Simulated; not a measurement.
In plane-wave PAW HSE06, PbS in the nearly rock salt structure (I4/mmm) relaxes to a = 4.215 Å, c = 5.986 Å. Pb has 6 nearest neighbours from 2.98 Å (octahedral); S has 6 nearest neighbours from 2.98 Å (octahedral).

The Kohn–Sham gap is 0.86 eV (smallest direct gap 0.86 eV). The gap is direct: both band edges lie at the points S and T of the four-atom orthorhombic cell used, which are equivalent here and correspond to L of rock salt. Gap from HSE06 with spin–orbit coupling: 0.36 eV (at the special points and the edges found without it).

Bader charges are Pb +1.09, S -1.09 e.

The cell lies within 0.08 Å of space group Fm-3m (rock salt), so the lower symmetry may be a remainder of the relaxation. The HSE06 relaxation kept the symmetry of its start. The hybrid was solved on a coarse mesh, the path and, where they were found, the r²SCAN edge points; its band edges are the extreme levels among these. Scalar-relativistic: spin–orbit coupling is off unless named, which matters more the heavier the elements.

Potentials: the later of the program's two PAW sets.
